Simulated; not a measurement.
Cu (hcp (Mg type), P6_3/mmc) at seven volumes, PBEsol in a plane-wave PAW code, shape and atoms relaxed at each. One row is withheld.

```json
[
 {"V (Å³/atom)": "10.298", "P (GPa)": "19.96"},
 {"V (Å³/atom)": "10.637", "P (GPa)": "12.08"},
 {"V (Å³/atom)": "10.977", "P (GPa)": "5.50"},
 {"V (Å³/atom)": "11.316", "P (GPa)": "0.00"},
 {"V (Å³/atom)": "11.656", "P (GPa)": "-4.59"},
 {"V (Å³/atom)": "11.995", "P (GPa)": "-8.42"},
 {"V (Å³/atom)": "12.335", "P (GPa)": "?"}
]
```

**Question.** Fit the shown pressures and predict the withheld one.

**Answer.** P = (3/2)B₀(x^(7/2) − x^(5/2))[1 + (3/4)(B′ − 4)(x − 1)] with x = (V₀/V)^(2/3). Least squares on the six rows gives V₀ = 11.316 Å³/atom, B₀ = 167 GPa, B′ = 4.99. At V = 12.335, x = 0.9441 and P = -11.62 GPa. The run itself gave -11.60 GPa.

The workflow started from a Materials Project entry (that database holds measured and hypothetical structures alike); the Crystallography Open Database copy checked does not list it. It is not the phase usual at ambient conditions (space group No. 225). Symmetry was held in the PBEsol relaxation; of distortions, only those at the zone centre were tested. No spin polarisation was allowed.

Potentials: the earlier of the program's two PAW sets. The files were generated under PBE; for other functionals the program regenerates the frozen cores, and for LDA and PBEsol the local potential too.
